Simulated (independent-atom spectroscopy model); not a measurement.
Mg₃FeN₃: microprobe k-ratios

Material: Mg₃FeN₃, density 3.441 g/cm³ (from a DFT-relaxed cell). Simulated microprobe data: single-scattering Monte Carlo (8000 tracks, Dirac elastic cross sections, Joy-Luo stopping), k-ratios against notional pure-element standards, absorption on the way out, no fluorescence or Coster-Kronig feeding. H to Be give no line. Absorption of lines under 1 keV comes from tables that are poor there, so their k-ratios are uncertain by tens of per cent; lines near an edge of the matrix are ill-defined too.

Beam 20 keV at normal incidence, take-off angle 40°.

| line | mass share (%) | k-ratio | k / mass fraction | escaping fraction | mean depth (nm) |
| --- | --- | --- | --- | --- | --- |
| Mg Kα | 42.7 | 0.216 | 0.51 | 0.39 | 910 |
| Fe Kα | 32.7 | 0.289 | 0.88 | 0.98 | 700 |
| N Kα | 24.6 | 0.0879 | 0.36 | 0.14 | 960 |

Run: 0.74 s of CPU time on 1 thread of Intel(R) Xeon(R) Processor @ 2.60GHz (shared host), peak memory 0.87 GiB. The time includes the standards where they had not yet been cached.
